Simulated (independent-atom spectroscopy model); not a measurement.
## Neutron scattering length density of Al₂Mo₃C

Material: Al₂Mo₃C, density 7.3 g/cm³ (from a DFT-relaxed cell). Computed from tabulated neutron scattering lengths and cross sections; absorption goes as the wavelength, and magnetic scattering is left out.

Input settings:

```yaml
task: "neutron"
elements: ["Al", "Mo", "C"]
counts: [2, 3, 1]
density: 7.3   # g/cm^3
wavelength: 2.5   # A
hydrogen: "none present"
```

Wavelength 2.5 Å.

* Scattering length density: 4.19 × 10⁻⁶ Å⁻²
* Critical q: 0.0145 Å⁻¹
* Absorption coefficient: 0.137 cm⁻¹
* Incoherent coefficient: 0.00171 cm⁻¹
* N × coherent cross section (no crystal structure): 0.317 cm⁻¹
* 1/e length, absorption and incoherent: 72.3 mm
* X-ray scattering length density at Cu Kα (rₑNΣf₁, Henke): 55.5 × 10⁻⁶ Å⁻²
